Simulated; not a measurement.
A starting guess for ZrO2:

```
CELL_PARAMETERS angstrom
      5.49046     0.00000     0.00000
      0.00000     9.80332     0.00000
      0.00000     0.00000     5.82279
ATOMIC_POSITIONS crystal
  Zr 0.13720 0.12890 0.90280
  Zr 0.63720 0.37110 0.09720
  Zr 0.36280 0.87110 0.40280
  Zr 0.86280 0.62890 0.59720
  Zr 0.86280 0.87110 0.09720
  Zr 0.36280 0.62890 0.90280
  Zr 0.63720 0.12890 0.59720
  Zr 0.13720 0.37110 0.40280
  O  0.81650 0.00950 0.85090
  O  0.31650 0.49050 0.14910
  O  0.68350 0.99050 0.35090
  O  0.18350 0.50950 0.64910
  O  0.18350 0.99050 0.14910
  O  0.68350 0.50950 0.85090
  O  0.31650 0.00950 0.64910
  O  0.81650 0.49050 0.35090
  O  0.46340 0.23140 0.88900
  O  0.96340 0.26860 0.11100
  O  0.03660 0.76860 0.38900
  O  0.53660 0.73140 0.61100
  O  0.53660 0.76860 0.11100
  O  0.03660 0.73140 0.88900
  O  0.96340 0.23140 0.61100
  O  0.46340 0.26860 0.38900
```

**Question.** What pressure and largest force component does the unnamed program at the r²SCAN level (PAW) find here?

**Answer.** 5.1 GPa and 0.47 eV/Å.

**Question.** Cell and atoms are relaxed under the start's symmetry. What changes?

**Answer.** The volume grows by 2.2 % and the energy changes by -19 meV/atom; space group Pbca. Structure at the end of this first relaxation, on a coarse k-mesh:
```
CELL_PARAMETERS angstrom
      5.55243     0.00000     0.00000
      0.00000     9.98632     0.00000
      0.00000     0.00000     5.77896
ATOMIC_POSITIONS crystal
  Zr 0.14811 0.12976 0.90691
  Zr 0.64811 0.37024 0.09309
  Zr 0.35189 0.87024 0.40691
  Zr 0.85189 0.62976 0.59309
  Zr 0.85189 0.87024 0.09309
  Zr 0.35189 0.62976 0.90691
  Zr 0.64811 0.12976 0.59309
  Zr 0.14811 0.37024 0.40691
  O  0.83005 0.01467 0.84465
  O  0.33005 0.48533 0.15535
  O  0.66995 0.98533 0.34465
  O  0.16995 0.51467 0.65535
  O  0.16995 0.98533 0.15535
  O  0.66995 0.51467 0.84465
  O  0.33005 0.01467 0.65535
  O  0.83005 0.48533 0.34465
  O  0.47593 0.23193 0.87608
  O  0.97593 0.26807 0.12392
  O  0.02407 0.76807 0.37608
  O  0.52407 0.73193 0.62392
  O  0.52407 0.76807 0.12392
  O  0.02407 0.73193 0.87608
  O  0.97593 0.23193 0.62392
  O  0.47593 0.26807 0.37608
```

The cell is a constructed one: a structure type filled with these elements; the Crystallography Open Database copy checked does not list it. It is not the phase usual at ambient conditions (space group No. 14). The cell was relaxed with r²SCAN under the symmetry of its start; its stability against distortions is not shown here. The run is not spin-polarised.

Potentials: the later of the program's two PAW sets.
